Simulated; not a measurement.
A Al7Co cell: elements on a fcc lattice, relaxed.

```
Al Co
1.0
    -3.62564    3.41037   -3.63008
     3.63337    3.42094    3.63292
     4.94498   -3.41320   -4.95226
Al Co
14 2
Direct
  0.24253 0.98735 0.73176
  0.01569 0.26597 0.78252
  0.50432 0.99648 0.50125
  0.73792 0.49374 0.73117
  0.24487 0.25211 0.49930
  0.00439 0.49674 0.50106
  0.51138 0.25517 0.26874
  0.74518 0.75228 0.49865
  0.94880 0.95241 0.00108
  0.23380 0.48283 0.21783
  0.00723 0.76143 0.26877
  0.70153 0.19658 0.99818
  0.54799 0.55243 0.00188
  0.30097 0.79645 0.99916
  0.49550 0.74433 0.74093
  0.75431 0.00478 0.25901
```

The calculation used an electronic-structure code, DFT r2SCAN, scalar-relativistic, plane waves, PAW.

Plane waves to 500 eV, a k mesh through Γ of 3×3×3 on the computed 16-atom cell and Gaussian smearing (0.10 eV); collinear spin from starting moments 0 0 0 0 0 0 0 0 0 0 0 0 0 0 3 3 μB.

Describe its local order.

Counting as bonded all pairs within 1.3 times the summed covalent radii:

```json
{"atom → neighbour": "Al → Al", "mean count": "9.00", "mean length (Å)": "2.77", "spread (Å)": "0.16"}
{"atom → neighbour": "Al → Co", "mean count": "1.43", "mean length (Å)": "2.63", "spread (Å)": "0.07"}
{"atom → neighbour": "Co → Al", "mean count": "10.00", "mean length (Å)": "2.63", "spread (Å)": "0.07"}
```

Angles between all pairs of such bonds at an atom (mean ± spread): 99 ± 35° at Al, 99 ± 35° at Co.

Does it have a gap?

It has no gap on the mesh. One magnetic start was tried.


The relaxation stopped before its thresholds.

The k mesh is coarse.

Cost: 2 runs of about 43 core-minutes in all (earlier runs that led there not counted), on Arm Neoverse V2 (shared hosts).